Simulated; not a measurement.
SnO:
```cif
data_O2Sn2
_chemical_formula_sum 'Sn2 O2'
_space_group_name_H-M_alt 'P63mc'
_space_group_IT_number 186
_space_group_name_Hall 'P 6c -2c'
_cell_length_a 3.30342
_cell_length_b 3.30342
_cell_length_c 9.78761
_cell_angle_alpha 90.000
_cell_angle_beta 90.000
_cell_angle_gamma 120.000
loop_
_atom_site_label
_atom_site_type_symbol
_atom_site_symmetry_multiplicity
_atom_site_Wyckoff_symbol
_atom_site_fract_x
_atom_site_fract_y
_atom_site_fract_z
_atom_site_occupancy
Sn1 Sn 2 b 0.66667 0.33333 0.01117 1
O1 O 2 b 0.33333 0.66667 0.11403 1
```

This is the HSE06-relaxed structure.

### Question
All from HSE06 (plane waves, PAW), unless another level is named. Predict the smallest direct gap on the standard path.

### Answer
2.44 eV.

### Question
What about the band gap?

### Answer
2.03 eV (indirect).

### Question
And the conduction-band minimum?

### Answer
at M (3 equivalent valleys).

Space group P6_3mc. A made-up cell: these elements were put on the sites of a structure type; neither database checked (COD, Materials Project) lists it. It is not the phase usual at ambient conditions (space group No. 129). Symmetry was held in the HSE06 relaxation; whether a distortion lowers the energy is not shown. The hybrid was solved on a coarse mesh, the path and, where they were found, the r²SCAN edge points; its band edges are the extreme levels among these. Spin–orbit coupling is left out wherever it is not named.

Potentials: the later of the program's two PAW sets.
